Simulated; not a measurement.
**SnF₄: one atom moved over a plane**

All numbers below come from an electronic-structure code, DFT PBE+D3(BJ), scalar-relativistic, plane waves, PAW. Cutoff 420 eV, Γ-centred 8×8×8 k-points, Gaussian smearing of 0.05 eV. No spin polarisation. Energies are free energies at this smearing, counted from the undisturbed cell; pressure is positive in compression.

The undisturbed cell (as given, not relaxed at this level; it stands at 7.0 GPa, and it needn't be the usual structure):

```
Sn F
1.0
    -2.02500    2.02500    3.96500
     2.02500   -2.02500    3.96500
     2.02500    2.02500   -3.96500
Sn F
1 4
Direct
  0.00000 0.00000 0.00000
  0.23700 0.23700 0.00000
  0.76300 0.76300 0.00000
  0.50000 0.00000 0.50000
  0.00000 0.50000 0.50000
```

Atom 1 (Sn) is moved by p along (1.000, 0.000, 0.000) and q along (0.000, 0.000, 1.000) (Å), all else fixed. Points are written (p, q).

Energy above the undisturbed cell in eV/cell (a dash: not computed):

```
 p \ q  -0.200  -0.100  0.000  0.100  0.200
-0.200    1.27    0.55   0.33   0.55   1.27
-0.100    1.09       –   0.07      –   1.09
 0.000    1.05    0.24   0.00   0.24   1.05
 0.100    1.09       –   0.07      –   1.09
 0.200    1.27    0.55   0.33   0.55   1.27
```

Pressure in GPa:

```csv
p \ q,-0.200,-0.100,0.000,0.100,0.200
-0.200,15.9,11.4,10.0,11.4,15.9
-0.100,14.1,–,7.7,–,14.1
0.000,13.5,8.5,7.0,8.5,13.5
0.100,14.1,–,7.7,–,14.1
0.200,15.9,11.4,10.0,11.4,15.9
```

Gap on the k-mesh in eV:

```
 p \ q  -0.200  -0.100  0.000  0.100  0.200
-0.200    3.18    3.43   3.52   3.43   3.18
-0.100    3.20       –   3.55      –   3.20
 0.000    3.21    3.47   3.56   3.47   3.21
 0.100    3.20       –   3.55      –   3.20
 0.200    3.18    3.43   3.52   3.43   3.18
```

Timing: 8 of the runs behind this (PBE+D3(BJ) single point; inputs of 5 atoms) took 4 to 19 s of wall time each (median 12 s), on one thread (processor not recorded). The program was a development build.
